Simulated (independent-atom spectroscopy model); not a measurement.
# Cu₆Sn₅: electron backscattering and penetration

Material: Cu₆Sn₅, density 8.326 g/cm³ (from a DFT-relaxed cell). Monte Carlo simulation with 6000 electron tracks, free-atom Dirac elastic cross sections and the Joy-Luo stopping power; no straggling, secondaries or channelling.

Input settings:

```yaml
task: "sem"
elements: ["Cu", "Sn"]
counts: [6, 5]
density: 8.326   # g/cm^3
beam_energy: [10, 15, 20]   # keV
tilt: 45   # deg
```

Beam tilt 45° from the normal.

```
beam (keV)  backscatter coefficient  mean exit energy / beam energy  depth holding 99 % of tracks (nm)  median deposition depth (nm)  radius holding 90 % of exits (nm)
        10                     0.47                            0.76                                350                            95                                200
        15                     0.48                            0.76                                660                           180                                400
        20                     0.47                            0.76                               1100                           300                                620
```

Run: 1.4 s of CPU time on 1 thread of Intel(R) Xeon(R) Processor @ 2.60GHz (shared host), peak memory 0.87 GiB.
